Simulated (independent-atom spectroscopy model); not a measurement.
**LiIn: microprobe k-ratios**

Material: LiIn, density 5.176 g/cm³ (from a cell in the Crystallography Open Database). Simulated microprobe data: single-scattering Monte Carlo (8000 tracks, Dirac elastic cross sections, Joy-Luo stopping), k-ratios against notional pure-element standards, absorption on the way out, no fluorescence or Coster-Kronig feeding. H to Be give no line.

Input settings:

```yaml
task: "epma"
elements: ["Li", "In"]
counts: [1, 1]
density: 5.176   # g/cm^3
beam_energy: 20.0   # keV
take_off_angle: 40   # deg
```

Beam 20 keV at normal incidence, take-off angle 40°.

```tsv
line	mass share (%)	k-ratio	k / mass fraction	escaping fraction	mean depth (nm)
In Lα	94.3	0.932	0.99	0.84	510
```

Run: 0.86 s of CPU time on 1 thread of Intel(R) Xeon(R) Processor @ 2.60GHz (shared host), peak memory 0.87 GiB. The time includes the standards where they had not yet been cached.
